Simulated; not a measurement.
Input:

Input:
```yaml
crystal:
  lattice:
    - [-1.6370579939, 1.6370579939, 1.6370579939]
    - [1.6370579939, -1.6370579939, 1.6370579939]
    - [1.6370579939, 1.6370579939, -1.6370579939]
  atoms:
    - { symbol: Nb, position: [0.0, 0.0, 0.0] }
kpoints:
  mp_grid: { grid: [17, 17, 17] }
basis: { xc_grid: 2 }
hamiltonian:
  xc: pbesol
  pseudopotentials: { paw: { folder: ./paw }, kind: paw }
scf:
  occupations: { method: gaussian, width: 0.1 }
relax:
  f_tol: 0.002
  max_steps: 60
  cell: { stress_tol: 0.015 }
output: { eigenvalues: true }
```

Output (shortened):

```
Pseudopotential: Nb, paw, valence charge 13
Functional definition: PBEsol
Crystal: 1 atoms, lattice volume = 17.549 Å³
Basis set: ecut = 420 eV, 321 PW (Γ), exchange–correlation on 40×40×40 points (8 copies of the dense FFT grid, shifted against one another)
Bands: 11, of which v1, the nominal top of the filled ones, is band 7 counted from 1 (6 counted from 0)
Symmetry: 48 space group operations
Space group: Im-3m (ITA 229), of the structure as read, at distance tolerance 2.6e-5 Å
k-points: 165 of 4913
SCF iter   1: F=—  HF=-4495.982475 eV  |F-HF|=—  |Δ(HF+E_count)|=         —  Δρ=8.07e-2  dr2=1.25e0  ethr=3.10e-3  ⟨swp⟩=5.0  Hψ=9730  notcnv=0
preconditioner: auto → none
SCF iter   2: F=—  HF=-4495.497537 eV  |F-HF|=—  |Δ(HF+E_count)|=   4.85e-1  Δρ=2.56e-2  dr2=4.96e-2  ethr=3.10e-3  ⟨swp⟩=2.6  Hψ=4782  notcnv=0  defer=52
SCF iter   3: F=—  HF=-4495.487802 eV  |F-HF|=—  |Δ(HF+E_count)|=   9.73e-3  Δρ=9.52e-3  dr2=5.74e-3  ethr=3.82e-4  ⟨swp⟩=1.1  Hψ=1786  notcnv=0  defer=52
SCF iter   4: F=—  HF=-4495.487102 eV  |F-HF|=—  |Δ(HF+E_count)|=   7.00e-4  Δρ=3.76e-4  dr2=8.12e-6  ethr=4.41e-5  ⟨swp⟩=1.3  Hψ=1983  notcnv=0  defer=52
SCF iter   5: F=—  HF=-4495.487119 eV  |F-HF|=—  |Δ(HF+E_count)|=   1.74e-5  Δρ=6.41e-5  dr2=1.35e-7  ethr=6.25e-8  ⟨swp⟩=2.0  Hψ=2638  notcnv=0  defer=52
SCF iter   6: F=-4495.487119 eV  HF=-4495.487119 eV  |F-HF|=1.51e-9  |Δ(HF+E_count)|=   1.49e-8  Δρ=7.27e-6  dr2=3.08e-9  ethr=7.69e-10  ⟨swp⟩=6.0  Hψ=7995  notcnv=0
SCF 1 converged in 6 iterations: F = -4495.487119 eV  dr2 = 3.08e-9
relax step   1: F+E_penalty+E_count = -4495.48711926 eV  Δ(F+E_penalty+E_count) = +0.000e0 eV  max|allowed force component| = 0.000e0 eV/Å  Δτ_max = 0.0000 Å  P = -0.672 GPa  Ω = 17.549 Å³  (6 SCF iters, dr2 threshold 1.00e-7 eV, accepted)
Crystal: 1 atoms, lattice volume = 17.339 Å³
iter 1 solved again at ethr=9.43e-8 eV; its pass at ethr=3.10e-3 eV (dr2=1.23e-5 eV) is discarded
SCF iter   1: F=—  HF=-4495.486588 eV  |F-HF|=—  |Δ(HF+E_count)|=         —  Δρ=4.51e-4  dr2=1.45e-5  ethr=9.43e-8  ⟨swp⟩=2.0  Hψ=12772  notcnv=0
preconditioner: auto → none
SCF iter   2: F=—  HF=-4495.486594 eV  |F-HF|=—  |Δ(HF+E_count)|=   5.87e-6  Δρ=1.98e-4  dr2=2.39e-6  ethr=9.43e-8  ⟨swp⟩=2.0  Hψ=2644  notcnv=0
SCF iter   3: F=—  HF=-4495.486596 eV  |F-HF|=—  |Δ(HF+E_count)|=   2.39e-6  Δρ=3.51e-5  dr2=1.12e-7  ethr=1.84e-8  ⟨swp⟩=1.0  Hψ=1815  notcnv=0
SCF iter   4: F=-4495.486596 eV  HF=-4495.486596 eV  |F-HF|=7.64e-11  |Δ(HF+E_count)|=   2.43e-8  Δρ=4.85e-6  dr2=9.43e-10  ethr=7.69e-10  ⟨swp⟩=4.0  Hψ=5084  notcnv=0
SCF 2 converged in 4 iterations: F = -4495.486596 eV  dr2 = 9.43e-10
relax step   2: F+E_penalty+E_count = -4495.48659619 eV  Δ(F+E_penalty+E_count) = +5.231e-4 eV  max|allowed force component| = 0.000e0 eV/Å  Δτ_max = 0.0000 Å  P = +1.518 GPa  Ω = 17.339 Å³  energy of the carried Pulay correction = +1.737e-5 eV  (4 SCF iters, …
Crystal: 1 atoms, lattice volume = 17.484 Å³
iter 1 solved again at ethr=4.87e-8 eV; its pass at ethr=3.10e-3 eV (dr2=6.33e-6 eV) is discarded
SCF iter   1: F=—  HF=-4495.487258 eV  |F-HF|=—  |Δ(HF+E_count)|=         —  Δρ=3.10e-4  dr2=7.04e-6  ethr=4.87e-8  ⟨swp⟩=2.0  Hψ=12553  notcnv=0
preconditioner: auto → none
SCF iter   2: F=—  HF=-4495.487261 eV  |F-HF|=—  |Δ(HF+E_count)|=   3.27e-6  Δρ=1.35e-4  dr2=1.13e-6  ethr=4.87e-8  ⟨swp⟩=2.0  Hψ=2638  notcnv=0
SCF iter   3: F=—  HF=-4495.487263 eV  |F-HF|=—  |Δ(HF+E_count)|=   1.73e-6  Δρ=2.49e-5  dr2=5.59e-8  ethr=8.69e-9  ⟨swp⟩=1.0  Hψ=1815  notcnv=0
SCF iter   4: F=—  HF=-4495.487263 eV  |F-HF|=—  |Δ(HF+E_count)|=   1.41e-8  Δρ=3.29e-6  dr2=4.41e-10  ethr=4.30e-10  ⟨swp⟩=2.6  Hψ=2879  notcnv=0
SCF iter   5: F=—  HF=-4495.487263 eV  |F-HF|=—  |Δ(HF+E_count)|=  3.64e-11  Δρ=4.67e-7  dr2=1.12e-11  ethr=3.39e-12  ⟨swp⟩=2.4  Hψ=2877  notcnv=0
SCF iter   6: F=-4495.487263 eV  HF=-4495.487263 eV  |F-HF|=9.09e-13  |Δ(HF+E_count)|=  3.64e-12  Δρ=3.04e-8  dr2=7.11e-14  ethr=1.00e-12  ⟨swp⟩=4.4  Hψ=5772  notcnv=0
SCF 3 converged in 6 iterations: F = -4495.487263 eV  dr2 = 7.11e-14
relax step   3: F+E_penalty+E_count = -4495.48726271 eV  Δ(F+E_penalty+E_count) = -1.435e-4 eV  max|allowed force component| = 0.000e0 eV/Å  Δτ_max = 0.0000 Å  P = -0.008 GPa  Ω = 17.484 Å³  energy of the carried Pulay correction = +5.351e-6 eV  (6 SCF iters, accepted)
Crystal: 1 atoms, lattice volume = 17.484 Å³
iter 1 solved again at ethr=1.50e-8 eV; its pass at ethr=3.10e-3 eV (dr2=1.95e-6 eV) is discarded
SCF iter   1: F=—  HF=-4495.487256 eV  |F-HF|=—  |Δ(HF+E_count)|=         —  Δρ=3.96e-6  dr2=3.49e-10  ethr=1.50e-8  ⟨swp⟩=3.0  Hψ=15661  notcnv=0
preconditioner: auto → none
SCF iter   2: F=—  HF=-4495.487257 eV  |F-HF|=—  |Δ(HF+E_count)|=   6.64e-7  Δρ=1.91e-6  dr2=7.37e-11  ethr=2.68e-12  ⟨swp⟩=2.5  Hψ=2942  notcnv=0
SCF iter   3: F=—  HF=-4495.487257 eV  |F-HF|=—  |Δ(HF+E_count)|=  6.18e-11  Δρ=1.52e-7  dr2=9.17e-13  ethr=5.67e-13 (applied; sched 1.00e-12)  ⟨swp⟩=2.0  Hψ=2871  notcnv=0
SCF iter   4: F=-4495.487257 eV  HF=-4495.487257 eV  |F-HF|=0.00e0  |Δ(HF+E_count)|=  1.82e-12  Δρ=3.34e-8  dr2=5.77e-14  ethr=1.00e-12  ⟨swp⟩=4.0  Hψ=5750  notcnv=0
SCF 4 converged in 4 iterations: F = -4495.487257 eV  dr2 = 5.77e-14
relax step   4: F+E_penalty+E_count = -4495.48725702 eV  Δ(F+E_penalty+E_count) = +5.692e-6 eV  max|allowed force component| = 0.000e0 eV/Å  Δτ_max = 0.0000 Å  P = -0.008 GPa  Ω = 17.484 Å³  stress off target by 7.93e-3 GPa  SCF on the basis re-selected at …
basis re-selected at this cell: Δ(F+E_penalty+E_count) = +5.692e-6 eV, ΔP =  0.000 GPa vs the last step
SCF converged after 4 iterations
Stability not checked: this state was not tested for a lower state beside it, because too few of the mixer's solves of this state at the end of the SCF gave a …
Free energy (F): -4495.487257 eV
Harris-Foulkes:  -4495.487257 eV  (|F-HF|=0.00e0)
Internal energy: -4495.480181 eV  (E = F + TS)
E sigma→0 (E₀):  -4495.483719 eV
Entropy (-TS):   -0.007076 eV (-7.076 meV/atom)
Fermi energy:    18.271575 eV
--- Per-component energies (eV) ---
  E_band       = -60.125799
  E_kinetic    = 374.484551
  E_local      = -630.778119  (includes V_loc(G=0)·N_el)
  E_nonlocal   = 96.864374
  E_hartree    = 209.603340
  E_xc         = -165.124734
  E_vxc        = -200.747139  (∫ρ·V_xc dr)
  E_paw        = -3026.586795  (= ΣΔE_a)
  E_vpaw       = -119.156189  (= ΣTr[D̂ρ^β])
  E_aug_tail   = 0.000040  (compensation charges beyond the density's cutoff)
  E_ewald      = -1354.131547
  E_core_change = 0.188710  (= ΣΔE_core)
  E_smearing   = -0.007076  (= −TS)
  E_closure    = 0.000000  (closes the sum)
  Σ components = -4495.487257   (vs F -4495.487257, Δ=0.00e0)
  [band-id]    e_kinetic+e_local+e_nonlocal+2·e_hartree+e_vxc+e_vpaw+e_augmentation_tail = -60.125803   (vs E_band -60.125799, Δ=-4.13e-6)
--- Forces (eV/Å), atoms counted from 1 ---
  atom   1  Nb     0.00000000     0.00000000     0.00000000
  max |Σ_I F_I| component: 0.0 eV/Å
--- Stress (GPa, compression-positive) ---
       -0.007932       0.000000       0.000000
        0.000000      -0.007932       0.000000
        0.000000       0.000000      -0.007932
  P = ⅓ Tr σ = -0.0079 GPa (-0.079 kbar)
--- Band table (eV; the first three rows and the last of 165) ---
  k-point 0: bands = ["-35.9304", "-11.1905", "-11.1905", "-11.1905", "12.2876", "18.6303", "18.6303", "18.6303", "21.6395", "21.6395", "32.4759"]
  k-point 1: bands = ["-35.9212", "-11.2457", "-11.2071", "-11.1910", "12.4362", "18.5372", "18.6088", "18.7734", "21.4926", "21.6392", "32.6008"]
  k-point 2: bands = ["-35.8947", "-11.4015", "-11.2544", "-11.1925", "12.8581", "18.2828", "18.5152", "19.1965", "21.1947", "21.6470", "32.9046"]
  k-point 164: bands = ["-35.4585", "-12.2150", "-12.2048", "-12.2048", "14.4003", "14.4269", "23.8183", "23.8183", "24.0503", "27.3815", "27.9566"]
--- Relaxed structure (3 steps of the walk, 2 accepted, 1 SCFs on fresh bases) ---
  F+E_penalty+E_count = -4495.48725702 eV   max|allowed force component| = 0.000e0 eV/Å   (the final SCF, on the basis selected at the relaxed cell)
  cell:  # Å, volume = 17.4841 Å³
    - [-1.6350369541345295, 1.6350369541345295, 1.6350369541345295]
    - [1.6350369541345295, -1.6350369541345295, 1.6350369541345295]
    - [1.6350369541345295, 1.6350369541345295, -1.6350369541345295]
  atoms:
    - { symbol: Nb, position: [0.0, 0.0, 0.0] }
```

Cost: very roughly 14 core-seconds on shared cores.

The cell was relaxed with PBEsol under the symmetry of its start. The run is not spin-polarised. Scalar-relativistic: spin–orbit coupling is off unless named, which matters more the heavier the elements.

Potentials: the earlier of the program's two PAW sets. The files were generated under PBE; for other functionals the program regenerates the frozen cores, and for LDA and PBEsol the local potential too.

The program is a plane-wave DFT code.
